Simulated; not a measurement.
ZrO2 (P4_2/nmc), relaxed and computed with several functionals (plane waves, PAW).

```tsv
functional	a (Å)	c (Å)	V (Å³/atom)	gap (eV)	B₀ by P(V) fit (GPa)
PBEsol	?	?	?	?	?
LDA	3.558	5.111	10.78	3.98	203
HSE06	3.588	5.200	11.16	5.74	177
PBE	3.621	5.283	11.54	4.04	153
r²SCAN	3.601	5.228	11.30	4.60	179
```

Q: What belongs in the gaps?

A: 
- PBEsol, a (Å): 3.584
- PBEsol, c (Å): 5.177
- PBEsol, V (Å³/atom): 11.09
- PBEsol, gap (eV): 4.00
- PBEsol, B₀ by P(V) fit (GPa): 181

Not the usual ambient phase: ZrO2, P4_2/nmc (Zr on 2a, O on 4d). All cells were relaxed under the symmetry of their starts (and spin orders); stability against distortions was not tested throughout. Rows with no word on spin ran without spin polarisation. Spin–orbit coupling is left out wherever it is not named.

Potentials: the later of the program's two PAW sets.

The program is a plane-wave DFT code.
